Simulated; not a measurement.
CoF: forces and stress

Structure: CoF in a generated model structure, space group P-6m2, 2 atoms, 9.94 Å³ an atom.

```
CELL_PARAMETERS angstrom
2.41332 0.00000 0.00000
-1.20666 2.08999 0.00000
0.00000 0.00000 3.94093
ATOMIC_POSITIONS crystal
Co 0.00000 0.00000 0.00000
F 0.33333 0.66667 0.50000
```

Calculated by all-electron LAPW (development build of 0.2): PBE, scalar-relativistic, point nuclei, basis target 0.025 meV an atom. Sampling: 10×10×5 Γ-centred k-points, Fermi–Dirac smearing of 0.1 eV. No spin polarisation. A denser mesh would move the values somewhat. No moments are allowed, though the real material may carry them. Atoms are numbered as listed.

(1) What stress does this run give?

Results:

(1) 
All forces vanish by symmetry or stay under 0.004 eV/Å.

Stress tensor (GPa, compression positive), pressure -0.50 GPa:
```
 15.67   0.00   0.00
  0.00  15.67   0.00
  0.00   0.00 -32.84
```

The PBE single point behind this (2 atoms in its input) needed 39 s on one thread (processor not recorded). The command was `dft run in.yaml --backend cpu --pin off --plain --threads 1 --events-out e.ndjson --runs-dir o`. The host was shared with other jobs, which can slow a run.
